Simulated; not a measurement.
Question: Each is relaxed and computed with PBEsol (plane waves, PAW). Which is the only metal?
(A) SiC, Pnma (Si on 4c, C on 4c)
(B) CoSi, P2_13 (Co on 4a, Si on 4a)
(C) SiGe, wurtzite
(D) FeSi2, Cmce (Fe on 8f, Fe on 8d, Si on 16g, Si on 16g)

Answer: B, CoSi, P2_13 (Co on 4a, Si on 4a). CoSi: metal; FeSi2: gap 0.74 eV (indirect); SiC: gap 2.49 eV (indirect); SiGe: gap 0.35 eV (indirect). Typed or built starts, not in the databases checked: SiC, Pnma (Si on 4c, C on 4c). Not the usual ambient phase: SiC, Pnma (Si on 4c, C on 4c). Standing as an ambient phase not checked: FeSi2, Cmce (Fe on 8f, Fe on 8d, Si on 16g, Si on 16g); SiGe, wurtzite. All cells were relaxed under the symmetry of their starts (and spin orders); stability against distortions was not tested throughout. Rows with no word on spin ran without spin polarisation. Spin–orbit coupling is left out wherever it is not named.

Potentials: the later of the program's two PAW sets.
